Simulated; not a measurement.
BeTe (rock salt), relaxed and computed with several functionals (plane waves, PAW).

```tsv
functional	a (Å)	ΔH_f (eV/atom)	B₀ by P(V) fit (GPa)
r²SCAN	5.371	0.12	67.8
PBE	…	…	…
PBEsol	5.302	0.10	72.5
```

Complete the blanks.


- PBE, a (Å): 5.360
- PBE, ΔH_f (eV/atom): 0.15
- PBE, B₀ by P(V) fit (GPa): 66.8

Typed or built starts, not in the databases checked: BeTe, rock salt. Unstable at this level: BeTe, rock salt with PBEsol. All cells were relaxed under the symmetry of their starts (and spin orders); stability against distortions was not tested throughout. Scalar-relativistic: spin–orbit coupling is off unless named, which matters more the heavier the elements.

Potentials: the earlier of the program's two PAW sets. The files were generated under PBE; for other functionals the program regenerates the frozen cores, and for LDA and PBEsol the local potential too.

The program is a plane-wave DFT code.

Formation energies count from the lowest solids of the elements computed at the same level, not from gases.
